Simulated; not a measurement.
Relaxed Mg$_{3}$Sb$_{2}$ (A-La2O3 type, space group P-3m1):

```xyz
5
Lattice="4.5508 0.0000 0.0000 -2.2754 3.9411 0.0000 0.0000 0.0000 7.1806" Properties=species:S:1:pos:R:3 pbc="T T T"
Sb     0.0000     2.6274     1.6096
Sb     2.2754     1.3137     5.5709
Mg     0.0000     0.0000     0.0000
Mg     0.0000     2.6274     4.5425
Mg     2.2754     1.3137     2.6381
```

In this cell atom 2 (Sb, nearest neighbour Mg at 2.822 Å; its periodic images, 4.6 Å or more away, move with it) is moved by s along Cartesian z, unit vector (0.000, 0.000, 1.000); all other atoms and the cell stay fixed.

Computed with PBEsol (plane waves to 420 eV, PAW, scalar-relativistic). k mesh 10×10×6 (Γ-centred), Fermi-Dirac smearing 0.05 eV. The energy includes the smearing's −TS. Left out: 1 of 11 points, with atoms too close for the PAW data. As the smearing reaches across the gap at some points, energies and forces of such displacements shift with the k mesh and the smearing. Mg3Sb2 was relaxed with its symmetry unable to fall. Spin-orbit coupling is left out, though Sb is heavy. ΔE is measured from the undisplaced structure. The last digit holds for this mesh only.

```csv
s (Å),ΔE (meV/cell)
-0.680,1642.2
-0.510,793.1
-0.340,311.2
-0.170,70.5
0.000,0.0
0.170,60.8
0.340,230.0
0.510,withheld
0.680,830.9
0.850,1232.3
```

**Question.** Fit a polynomial form (powers 2, 3, 4) to the given rows and predict ΔE at s = 0.510.

**Answer.** Least squares on the 9 given rows: ΔE = (2305)·s² + (-1299)·s³ + (718.4)·s⁴, in meV/cell with s in Å; root-mean-square residual 13.92 meV/cell. At 0.510 the fit gives 475.8 meV/cell; the calculation gives 491.7 meV/cell, so the interpolation is off by -15.9 (-3.2 %). The quadratic term alone would give 599.5 meV/cell.

(For displaced atoms, the force is minus the slope of the energy, and its curvature is a force constant, which sets phonon frequencies.)
